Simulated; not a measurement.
**From formation energies to a reaction energy: BC**

The calculation used DFT PBE+D3(BJ), scalar-relativistic, plane waves, PAW. All cells share a 420 eV cutoff and Γ-centred k meshes spaced at most about 0.3 Å⁻¹ (about 0.25 or finer for metals, 2π included). No spin polarisation.

Energies over the elements count from the elements' standard structures at the same level, with no fitted energy shifts.

All energies are static (0 K, no zero-point motion). In BC P-6m2 an odd number of electrons in the primitive cell allows no gap without spin; a larger cell or a magnetic state could open one.

A trial structure of BC (reached from: sheets of the BC type stacked, one a cell; relaxed: space group P-6m2 (No. 187), a = 2.714 Å, c = 2.382 Å) has a formation energy of 0.452 eV/atom. At its composition the lowest mixture among the elements and 3 reference phases computed alike (others may be missing) consists of these:

| phase | source | ΔE_f (eV/atom) |
| --- | --- | --- |
| C (solid) | element | 0.000 |
| B4C (Cm) | Materials Project | -0.102 |

Task: Write the balanced decomposition and find its energy per atom, per formula unit and per mole of formula units.

Result: Balancing B and C gives 4 BC → 3 C + B4C. The left side holds 8 atoms, and the products take 3/8 (C) and 5/8 (B4C) of them. The mixture therefore lies at 3/8 × (0.000) + 5/8 × (-0.102) = -0.064 eV/atom. The reaction energy is -0.064 − (0.452) = -0.516 eV/atom. Times 2 atoms that is -1.032 eV per BC, and times 96.485 it is -100 kJ per mole of BC. Decomposition is downhill, so the trial structure is unstable against this mixture.
